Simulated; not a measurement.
Input:

Input:
```yaml
crystal:
  lattice:
    - [3.3428918669, 0.0, 0.0]
    - [0.0, 3.3428918669, 0.0]
    - [0.0, 0.0, 3.3428918669]
  atoms:
    - { symbol: Mo, position: [0.0, 0.0, 0.0] }
    - { symbol: Zr, position: [0.5, 0.5, 0.5] }
kpoints:
  mp_grid: { grid: [12, 12, 12] }
basis: { xc_grid: 2 }
hamiltonian:
  xc: pbe
  pseudopotentials: { paw: { folder: ./paw }, kind: paw }
scf:
  occupations: { method: gaussian, width: 0.1 }
relax:
  f_tol: 0.01
  max_steps: 60
  cell: { stress_tol: 0.015 }
output: { eigenvalues: true }
```

Output (shortened):

```
Pseudopotential: Mo, paw, valence charge 14
Pseudopotential: Zr, paw, valence charge 12
Functional definition: PBE
Crystal: 2 atoms, lattice volume = 37.357 Å³
Basis set: ecut = 420 eV, 739 PW (Γ), exchange–correlation on 48×48×48 points (8 copies of the dense FFT grid, shifted against one another)
Bands: 17, of which v1, the nominal top of the filled ones, is band 13 counted from 1 (12 counted from 0)
Symmetry: 48 space group operations
Space group: Pm-3m (ITA 221), of the structure as read, at distance tolerance 3.3e-5 Å
k-points: 84 of 1728
SCF iter   1: F=—  HF=-9144.209495 eV  |F-HF|=—  |Δ(HF+E_count)|=         —  Δρ=1.83e-1  dr2=2.66e1  ethr=3.10e-3  ⟨swp⟩=5.0  Hψ=6061  notcnv=0
preconditioner: auto → none
SCF iter   2: F=—  HF=-9141.724108 eV  |F-HF|=—  |Δ(HF+E_count)|=    2.49e0  Δρ=1.27e-1  dr2=1.33e1  ethr=3.10e-3  ⟨swp⟩=2.0  Hψ=3297  notcnv=0  defer=13
SCF iter   3: F=—  HF=-9139.831385 eV  |F-HF|=—  |Δ(HF+E_count)|=    1.89e0  Δρ=2.79e-2  dr2=4.68e-1  ethr=3.10e-3  ⟨swp⟩=3.2  Hψ=3942  notcnv=0  defer=12
SCF iter   4: F=—  HF=-9139.781616 eV  |F-HF|=—  |Δ(HF+E_count)|=   4.98e-2  Δρ=7.50e-3  dr2=3.58e-2  ethr=1.80e-3  ⟨swp⟩=2.2  Hψ=2362  notcnv=0  defer=9
SCF iter   5: F=—  HF=-9139.776191 eV  |F-HF|=—  |Δ(HF+E_count)|=   5.43e-3  Δρ=7.10e-4  dr2=3.41e-4  ethr=1.38e-4  ⟨swp⟩=1.9  Hψ=1757  notcnv=0  defer=9
SCF iter   6: F=—  HF=-9139.776134 eV  |F-HF|=—  |Δ(HF+E_count)|=   5.64e-5  Δρ=3.47e-4  dr2=9.52e-5  ethr=1.31e-6  ⟨swp⟩=2.4  Hψ=2155  notcnv=0  defer=9
SCF iter   7: F=—  HF=-9139.776114 eV  |F-HF|=—  |Δ(HF+E_count)|=   2.02e-5  Δρ=2.60e-5  dr2=5.50e-7  ethr=3.66e-7  ⟨swp⟩=1.9  Hψ=1612  notcnv=0  defer=9
SCF iter   8: F=-9139.776114 eV  HF=-9139.776114 eV  |F-HF|=5.76e-9  |Δ(HF+E_count)|=   7.47e-8  Δρ=3.04e-6  dr2=6.73e-9  ethr=3.85e-10  ⟨swp⟩=5.6  Hψ=6673  notcnv=0
SCF 1 converged in 8 iterations: F = -9139.776114 eV  dr2 = 6.73e-9
relax step   1: F+E_penalty+E_count = -9139.77611404 eV  Δ(F+E_penalty+E_count) = +0.000e0 eV  max|allowed force component| = 0.0 eV/Å  Δτ_max = 0.0000 Å  P = -0.244 GPa  Ω = 37.357 Å³  (8 SCF iters, dr2 threshold 1.00e-7 eV, accepted)
Crystal: 2 atoms, lattice volume = 37.160 Å³
iter 1 solved again at ethr=2.29e-6 eV; its pass at ethr=3.10e-3 eV (dr2=5.95e-4 eV) is discarded
SCF iter   1: F=—  HF=-9139.776034 eV  |F-HF|=—  |Δ(HF+E_count)|=         —  Δρ=8.34e-4  dr2=5.94e-4  ethr=2.29e-6  ⟨swp⟩=1.0  Hψ=7261  notcnv=0
preconditioner: auto → none
SCF iter   2: F=—  HF=-9139.775965 eV  |F-HF|=—  |Δ(HF+E_count)|=   6.89e-5  Δρ=2.81e-4  dr2=6.26e-5  ethr=2.28e-6  ⟨swp⟩=1.6  Hψ=1513  notcnv=0
SCF iter   3: F=—  HF=-9139.775950 eV  |F-HF|=—  |Δ(HF+E_count)|=   1.54e-5  Δρ=4.14e-5  dr2=4.50e-7  ethr=2.41e-7  ⟨swp⟩=1.9  Hψ=1614  notcnv=0
iter 4 did not close the SCF: its close was put off for the readings that it lacked (scf_convergence_deferred on its scf_iter line)
SCF iter   4: F=-9139.775950 eV  HF=-9139.775950 eV  |F-HF|=3.18e-9  |Δ(HF+E_count)|=   9.83e-8  Δρ=7.52e-6  dr2=9.30e-9  ethr=1.73e-9  ⟨swp⟩=2.3  Hψ=2276  notcnv=0
iter 5 did not close the SCF: its close was put off for the readings that it lacked (scf_convergence_deferred on its scf_iter line)
SCF iter   5: F=-9139.775950 eV  HF=-9139.775950 eV  |F-HF|=2.00e-11  |Δ(HF+E_count)|=   4.41e-9  Δρ=9.83e-7  dr2=1.85e-10  ethr=3.58e-11  ⟨swp⟩=2.1  Hψ=2150  notcnv=0
SCF iter   6: F=-9139.775950 eV  HF=-9139.775950 eV  |F-HF|=0.00e0  |Δ(HF+E_count)|=  5.09e-11  Δρ=9.66e-8  dr2=2.43e-12  ethr=1.00e-12  ⟨swp⟩=1.0  Hψ=4124  notcnv=0
SCF 2 converged in 6 iterations: F = -9139.775950 eV  dr2 = 2.43e-12
relax step   2: F+E_penalty+E_count = -9139.77594975 eV  Δ(F+E_penalty+E_count) = +1.643e-4 eV  max|allowed force component| = 0.0 eV/Å  Δτ_max = 0.0000 Å  P = +0.550 GPa  Ω = 37.160 Å³  energy of the carried Pulay correction = +2.091e-5 eV  (6 SCF iters, dr2 …
Crystal: 2 atoms, lattice volume = 37.296 Å³
iter 1 solved again at ethr=1.09e-6 eV; its pass at ethr=3.10e-3 eV (dr2=2.83e-4 eV) is discarded
SCF iter   1: F=—  HF=-9139.776211 eV  |F-HF|=—  |Δ(HF+E_count)|=         —  Δρ=5.77e-4  dr2=2.86e-4  ethr=1.09e-6  ⟨swp⟩=1.0  Hψ=7253  notcnv=0
preconditioner: auto → none
SCF iter   2: F=—  HF=-9139.776178 eV  |F-HF|=—  |Δ(HF+E_count)|=   3.29e-5  Δρ=1.95e-4  dr2=3.03e-5  ethr=1.09e-6  ⟨swp⟩=1.6  Hψ=1514  notcnv=0
SCF iter   3: F=—  HF=-9139.776166 eV  |F-HF|=—  |Δ(HF+E_count)|=   1.19e-5  Δρ=2.85e-5  dr2=2.15e-7  ethr=1.16e-7  ⟨swp⟩=1.9  Hψ=1613  notcnv=0
SCF iter   4: F=—  HF=-9139.776167 eV  |F-HF|=—  |Δ(HF+E_count)|=   1.11e-6  Δρ=5.28e-6  dr2=4.63e-9  ethr=8.29e-10  ⟨swp⟩=2.3  Hψ=2331  notcnv=0
SCF iter   5: F=—  HF=-9139.776167 eV  |F-HF|=—  |Δ(HF+E_count)|=   2.14e-9  Δρ=6.76e-7  dr2=8.46e-11  ethr=1.78e-11  ⟨swp⟩=2.3  Hψ=2225  notcnv=0
SCF iter   6: F=-9139.776167 eV  HF=-9139.776167 eV  |F-HF|=3.64e-12  |Δ(HF+E_count)|=  2.91e-11  Δρ=6.53e-8  dr2=1.01e-12  ethr=1.00e-12  ⟨swp⟩=4.0  Hψ=6453  notcnv=0
SCF 3 converged in 6 iterations: F = -9139.776167 eV  dr2 = 1.01e-12
relax step   3: F+E_penalty+E_count = -9139.77616715 eV  Δ(F+E_penalty+E_count) = -5.311e-5 eV  max|allowed force component| = 0.0 eV/Å  Δτ_max = 0.0000 Å  P = -0.001 GPa  Ω = 37.296 Å³  energy of the carried Pulay correction = +6.440e-6 eV  (6 SCF iters, accepted)
Crystal: 2 atoms, lattice volume = 37.296 Å³
iter 1 solved again at ethr=3.94e-8 eV; its pass at ethr=3.10e-3 eV (dr2=1.02e-5 eV) is discarded
SCF iter   1: F=—  HF=-9139.776168 eV  |F-HF|=—  |Δ(HF+E_count)|=         —  Δρ=2.26e-6  dr2=2.97e-10  ethr=3.94e-8  ⟨swp⟩=3.0  Hψ=10372  notcnv=0
preconditioner: auto → none
SCF iter   2: F=—  HF=-9139.776160 eV  |F-HF|=—  |Δ(HF+E_count)|=   8.49e-6  Δρ=1.23e-6  dr2=7.97e-11  ethr=1.14e-12  ⟨swp⟩=3.0  Hψ=3521  notcnv=0
SCF iter   3: F=—  HF=-9139.776160 eV  |F-HF|=—  |Δ(HF+E_count)|=  7.46e-11  Δρ=1.43e-7  dr2=5.07e-12  ethr=1.00e-12  ⟨swp⟩=1.1  Hψ=1561  notcnv=0
iter 4 did not close the SCF: its close was put off for the readings that it lacked (scf_convergence_deferred on its scf_iter line)
SCF iter   4: F=-9139.776160 eV  HF=-9139.776160 eV  |F-HF|=1.82e-12  |Δ(HF+E_count)|=  1.82e-12  Δρ=5.11e-8  dr2=2.58e-13  ethr=1.00e-12  ⟨swp⟩=1.0  Hψ=1428  notcnv=0
iter 5 did not close the SCF: its close was put off for the readings that it lacked (scf_convergence_deferred on its scf_iter line)
SCF iter   5: F=-9139.776160 eV  HF=-9139.776160 eV  |F-HF|=1.82e-12  |Δ(HF+E_count)|=    0.00e0  Δρ=1.37e-8  dr2=3.49e-14  ethr=1.00e-12  ⟨swp⟩=1.0  Hψ=1428  notcnv=0
iter 6 did not close the SCF: its close was put off for the readings that it lacked (scf_convergence_deferred on its scf_iter line)
SCF iter   6: F=-9139.776160 eV  HF=-9139.776160 eV  |F-HF|=1.82e-12  |Δ(HF+E_count)|=  1.82e-12  Δρ=1.81e-9  dr2=2.30e-16  ethr=1.00e-12  ⟨swp⟩=1.0  Hψ=1428  notcnv=0
iter 7 did not close the SCF: its close was put off for the readings that it lacked (scf_convergence_deferred on its scf_iter line)
SCF iter   7: F=-9139.776160 eV  HF=-9139.776160 eV  |F-HF|=0.00e0  |Δ(HF+E_count)|=    0.00e0  Δρ=4.01e-10  dr2=2.99e-17  ethr=1.00e-12  ⟨swp⟩=1.0  Hψ=1428  notcnv=0
SCF iter   8: F=-9139.776160 eV  HF=-9139.776160 eV  |F-HF|=1.82e-12  |Δ(HF+E_count)|=  1.82e-12  Δρ=1.14e-10  dr2=9.43e-19  ethr=1.00e-12  ⟨swp⟩=1.9  Hψ=3320  notcnv=0
SCF 4 converged in 8 iterations: F = -9139.776160 eV  dr2 = 9.43e-19
relax step   4: F+E_penalty+E_count = -9139.77615956 eV  Δ(F+E_penalty+E_count) = +7.582e-6 eV  max|allowed force component| = 0.0 eV/Å  Δτ_max = 0.0000 Å  P = -0.001 GPa  Ω = 37.296 Å³  stress off target by 1.31e-3 GPa  SCF on the basis re-selected at this …
basis re-selected at this cell: Δ(F+E_penalty+E_count) = +7.582e-6 eV, ΔP = +0.000 GPa vs the last step
the relaxation is at rest under the 48 symmetry operations that the run kept from its start: a minimum is not shown …
SCF converged after 8 iterations
Stability not checked: this state was not tested for a lower state beside it, because too few of the mixer's solves of this state at the end of the SCF gave a …
Free energy (F): -9139.776160 eV
Harris-Foulkes:  -9139.776160 eV  (|F-HF|=1.82e-12)
Internal energy: -9139.757663 eV  (E = F + TS)
E sigma→0 (E₀):  -9139.766911 eV
Entropy (-TS):   -0.018497 eV (-9.248 meV/atom)
Fermi energy:    16.961982 eV
--- Per-component energies (eV) ---
  E_band       = -152.130773
  E_kinetic    = 740.067525
  E_local      = -1416.651059  (includes V_loc(G=0)·N_el)
  E_nonlocal   = 225.438050
  E_hartree    = 478.428964
  E_xc         = -331.105713
  E_vxc        = -402.781548  (∫ρ·V_xc dr)
  E_paw        = -6176.456470  (= ΣΔE_a)
  E_vpaw       = -255.061693  (= ΣTr[D̂ρ^β])
  E_aug_tail   = 0.000024  (compensation charges beyond the density's cutoff)
  E_ewald      = -2659.478984
  E_smearing   = -0.018497  (= −TS)
  E_closure    = 0.000000  (closes the sum)
  Σ components = -9139.776160   (vs F -9139.776160, Δ=0.00e0)
  [band-id]    e_kinetic+e_local+e_nonlocal+2·e_hartree+e_vxc+e_vpaw+e_augmentation_tail = -152.130773   (vs E_band -152.130773, Δ=-1.33e-9)
--- Forces (eV/Å), atoms counted from 1 ---
  atom   1  Mo     0.00000000     0.00000000     0.00000000
  atom   2  Zr     0.00000000     0.00000000     0.00000000
  max |Σ_I F_I| component: 0.0 eV/Å
--- Stress (GPa, compression-positive) ---
       -0.001306       0.000000       0.000000
        0.000000      -0.001306       0.000000
        0.000000       0.000000      -0.001306
  P = ⅓ Tr σ = -0.0013 GPa (-0.013 kbar)
--- Band table (eV; the first three rows and the last of 84) ---
  k-point 0: bands = ["-43.1342", "-30.8571", "-17.1896", "-17.1896", "-17.1896", "-8.7612", "-8.7612", "-8.7612", "11.2421", "13.4723", "13.4723", "17.2154", "17.2154", "17.2154", "20.3042", "20.3042", "22.9057"]
  k-point 1: bands = ["-43.1335", "-30.8556", "-17.1978", "-17.1880", "-17.1880", "-8.7906", "-8.7616", "-8.7616", "11.3831", "13.5447", "13.5892", "17.1971", "17.1971", "17.2675", "20.1015", "20.3718", "22.3545"]
  k-point 2: bands = ["-43.1315", "-30.8515", "-17.2200", "-17.1836", "-17.1836", "-8.8701", "-8.7625", "-8.7625", "11.7903", "13.7599", "13.9123", "17.1567", "17.1567", "17.4195", "19.5530", "20.5529", "21.3609"]
  k-point 83: bands = ["-43.1042", "-30.7708", "-17.2960", "-17.2960", "-17.2960", "-9.1040", "-9.1040", "-9.1040", "15.7952", "15.7952", "15.7952", "16.1887", "16.1887", "16.1887", "19.6243", "19.6243", "22.7169"]
--- Relaxed structure (3 steps of the walk, 2 accepted, 1 SCFs on fresh bases) ---
  F+E_penalty+E_count = -9139.77615956 eV   max|allowed force component| = 0.0 eV/Å   (the final SCF, on the basis selected at the relaxed cell)
  cell:  # Å, volume = 37.2958 Å³
    - [3.3410788428009353, 0.0, 0.0]
    - [0.0, 3.3410788428009353, 0.0]
    - [0.0, 0.0, 3.3410788428009353]
  atoms:
    - { symbol: Mo, position: [-3.479583690245998e-48, -6.822713118129408e-50, 2.0468139354388224e-49] }
    - { symbol: Zr, position: [0.5, 0.5, 0.5] }
```

Cost: very roughly 28 core-seconds on shared cores.

The start of the workflow was typed in or built on a structure type; neither database checked (COD, Materials Project) lists it. Whether it is the stable phase at ambient conditions was not checked. The PBE relaxation kept the symmetry of its start; whether a distortion lowers the energy is not shown. The run is not spin-polarised. Scalar-relativistic: spin–orbit coupling is off unless named, which matters more the heavier the elements.

Potentials: the earlier of the program's two PAW sets.

The program is a plane-wave DFT code.
